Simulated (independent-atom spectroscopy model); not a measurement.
## X-ray reflectivity of SiO₂ / HfO₂ / CoSi₂ / InP / GaN

Simulated: specular X-ray reflectivity by Parratt recursion with Névot-Croce roughness and Henke factors; no beam divergence or background; θ is the grazing angle of incidence, not 2θ. Photon energy 17479.3 eV; layers from the top.

| layer | density (g/cm³) | thickness (nm) | roughness of its top (nm) |
| --- | --- | --- | --- |
| SiO₂ | 2.04 | 8.53 | 0.34 |
| HfO₂ | 8.4 | 4.63 | 0.49 |
| CoSi₂ | 4.49 | 37.9 | 0.26 |
| InP | 4.29 | 24.2 | 0.99 |
| GaN | 6.15 | substrate | 0.55 |

| θ (°) | log₁₀ R |
| --- | --- |
| 0.06 | -0.01 |
| 0.07 | -0.01 |
| 0.08 | -0.01 |
| 0.09 | -0.01 |
| 0.1 | -0.02 |
| 0.11 | -0.03 |
| 0.12 | -0.04 |
| 0.13 | -0.07 |
| 0.14 | -0.15 |
| 0.15 | -0.25 |
| 0.16 | -0.49 |
| 0.17 | -1.28 |
| 0.18 | -0.74 |
| 0.19 | -1.22 |
| 0.2 | -1.08 |
| 0.21 | -1.14 |
| 0.22 | -1.23 |
| 0.23 | -1.10 |
| 0.24 | -1.46 |
| 0.25 | -1.20 |
| 0.26 | -1.33 |
| 0.27 | -1.57 |
| 0.28 | -1.46 |
| 0.29 | -1.77 |
| 0.3 | -1.74 |
| 0.31 | -1.82 |
| 0.32 | -2.37 |
| 0.33 | -2.16 |
| 0.34 | -2.29 |
| 0.35 | -2.90 |
| 0.36 | -2.65 |
| 0.37 | -2.75 |
| 0.38 | -3.31 |
| 0.39 | -2.76 |
| 0.4 | -2.78 |
| 0.41 | -3.42 |
| 0.42 | -2.92 |
| 0.43 | -3.02 |
| 0.44 | -3.46 |
| 0.45 | -3.09 |
| 0.46 | -3.56 |
| 0.47 | -3.53 |
| 0.48 | -3.27 |
| 0.49 | -4.04 |
| 0.5 | -3.41 |
| 0.51 | -3.42 |
| 0.52 | -3.71 |
| 0.53 | -3.29 |
| 0.54 | -3.53 |
| 0.55 | -3.60 |
| 0.56 | -3.32 |
| 0.57 | -3.66 |
| 0.58 | -3.81 |
| 0.59 | -3.56 |
| 0.6 | -3.90 |
| 0.61 | -4.10 |
| 0.62 | -3.75 |
| 0.63 | -3.88 |
| 0.64 | -4.14 |
| 0.65 | -3.69 |

The reflectivity stays below one half from 0.16° on. Away from its ends the grid shows 18 minima deeper than 0.02 in log₁₀ R, and log₁₀ R is -3.7 at 0.65°. Above the critical angle this step would barely resolve the fastest fringes.
